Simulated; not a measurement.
## RaPdAs (space group P-6m2, from a cell of BaAsPd)

The computed numbers are results of PBEsol, scalar-relativistic (no spin polarisation) in a plane-wave PAW code at 600 eV, Γ-centred 8×8×6 mesh, 0.05 eV Gaussian smearing. The datasets are the program's generated set soft_2.

```yaml
crystal:
  lattice:
    - [4.34672, 0.00000, 0.00000]
    - [-2.17336, 3.76437, 0.00000]
    - [0.00000, 0.00000, 4.87645]
  atoms:
    - { symbol: As, position: [0.66667, 0.33333, 0.50000] }
    - { symbol: Ra, position: [0.00000, 0.00000, 0.00000] }
    - { symbol: Pd, position: [0.33333, 0.66667, 0.50000] }
```

This is a trial structure made by placing the elements on a prototype's sites, so it needn't be the stable form.

The cell above was scaled in volume, and shape and atoms were relaxed at each volume within its symmetry. Energies are counted from the cell above.

The cell is relaxed to zero pressure at this level.

```csv
V (Å³/atom),ΔE (meV/atom),P from the stress (GPa)
25.533,9.12,2.86
26.065,2.19,1.36
26.597,0.00,0.00
27.129,2.04,-1.20
27.661,7.86,-2.28
```

**Question.** Do the energies and the pressures agree? Compare −ΔE/ΔV between neighbouring points (1 meV/Å³ = 0.1602 GPa) with the mean of their pressures.

**Answer.** 
| interval (Å³/atom) | −ΔE/ΔV (GPa) | mean P (GPa) |
| --- | --- | --- |
| 25.53 to 26.07 | 2.1 | 2.1 |
| 26.07 to 26.60 | 0.7 | 0.7 |
| 26.60 to 27.13 | -0.6 | -0.6 |
| 27.13 to 27.66 | -1.8 | -1.7 |
They differ by 0.02 GPa at most.

**Question.** What do the two routes give for V0, B0 and B0′?

**Answer.** A third-order Birch–Murnaghan fit of the energies: V0 = 26.60 Å³/atom, B0 = 64 GPa, B0′ = 4.6. A polynomial of P in ln V, with B = −dP/d ln V at P = 0: V0 = 26.60 Å³/atom, B0 = 64 GPa, B0′ = 4.7.

B0·V0 = 63.7 GPa × 26.60 Å³ = 10.57 eV/atom sets the scale: near the minimum ΔE ≈ ½ B0 V0 x², with x = V/V0 − 1, and a pressure of 0.6 GPa squeezes the volume by about 1 %. At the ends of the curve: x = −4.0 % predicts 8.4 meV/atom and the run gives 9.1; x = +4.0 % predicts 8.5 meV/atom and the run gives 7.9. The curve is steeper than the parabola on the compressed side and flatter on the expanded side: the bulk modulus rises with pressure.

For elements this heavy, spin–orbit coupling would shift levels and gaps; it isn't included here. The cell is a metal with an odd number of electrons, and spin polarisation wasn't tried.

Wall-clock times with 3 atoms in the input, where recorded: PBEsol fixed-volume relaxation (4 runs), 19 to 21 s each; PBEsol single point, 25 s. They ran on 4 threads (processor not recorded). Each time covers all that its run computed. The program was a development build.
